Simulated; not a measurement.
Bulk modulus and its pressure derivative give the pressure that a small compression needs; a soft, simple solid makes a sensitive pressure gauge, a stiff one a good anvil or seat.

The yardstick is NaCl. Hydrostatic compression by 3 % of the volume (V₀/V = 1.0309), no change of phase.

Levels of theory: B₀, B₀′: r²SCAN, Birch–Murnaghan fit of energy against volume; volume per atom: r²SCAN, relaxed cell.

Runs started from generated or typed cells of the structure named: NaCl. Whether these are the forms stable at ambient conditions was not checked: Ag3O (P-31m, hP8); K4OBr2 (I4/mmm, tI14). No claim is made that these are known or stable phases: Cu2ZnSnS4 (Pmn2₁, oP16). Spin–orbit coupling is left out unless named.

Definitions used: linear estimate = B₀ × compression; P = (B₀/B₀′)[(V₀/V)^B₀′ − 1]; modulus under load = B₀ + B₀′P; relative pressure = P/P_ref.

| crystal | B₀ (GPa) | B₀′ | V (Å³/atom) | linear estimate (GPa) | Murnaghan pressure (GPa) | modulus there (GPa) | pressure (relative) |
|---|---|---|---|---|---|---|---|
| NaCl (rock salt), reference | 27.5 | 4.7 | 22.04 | 0.83 | 0.8997 | 31.7 | 1.00 |
| Ag3O (P-31m, hP8) | 111 | 5.5 | 15.24 | 3.3 | 3.677 | 131 | 2.3 |
| K4OBr2 (I4/mmm, tI14) | 18.0 | 5.2 | 31.20 | 0.54 | 0.5935 | 21.1 | 0.66 |
| Cu2ZnSnS4 (Pmn2₁, oP16) | 76.2 | 4.7 | 19.83 | 2.3 | 2.493 | 87.9 | 2.8 |

Problem. One entry in the column «pressure (relative)» was worked out wrongly. Which, and what should it be?

Solution. The row of Ag3O (P-31m, hP8) shows 2.3. From its own inputs, relative pressure: 3.677/0.8997 = 4.1. The other rows agree with the rules.

With the correction: Ranking by relative pressure, highest first: Ag3O (P-31m, hP8) (4.1 ± 0.21), Cu2ZnSnS4 (Pmn2₁, oP16) (2.8 ± 0.14), NaCl (1.00 ± 0.050), K4OBr2 (I4/mmm, tI14) (0.66 ± 0.033). The ± follows from allowances picked for this note (B₀ 5 %, B₀′ 0.4), carried to first order and added in quadrature, each row's own inputs moving alone; ≈ joins neighbours closer than their two ± added in quadrature.

B₀′ is the least certain number of such a fit, often by half a unit. Where several phases of a formula are at hand, those over 0.1 eV/atom above the lowest were not drawn (by r²SCAN where it compared them, else by the largest value; a layered or molecular lowest phase counts only with a dispersion term); other phases could lie lower still. Rows were sampled with a lean to familiar crystals, related or not, whatever their agreement with measurement; tables with many equal figures were not kept. Limits of the draw: no layered crystals, B₀′ of 2 to 8; no unfamiliar magnets, and cubic perovskites only if shown or known to be stable. As a rule kept out of such tables: 4f compounds, open-shell compounds run without a Hubbard term, cells found unstable in the tests at hand, cells close to a higher symmetry, and runs set to a pressure or over 12 % in volume from the crystal's fullest run.
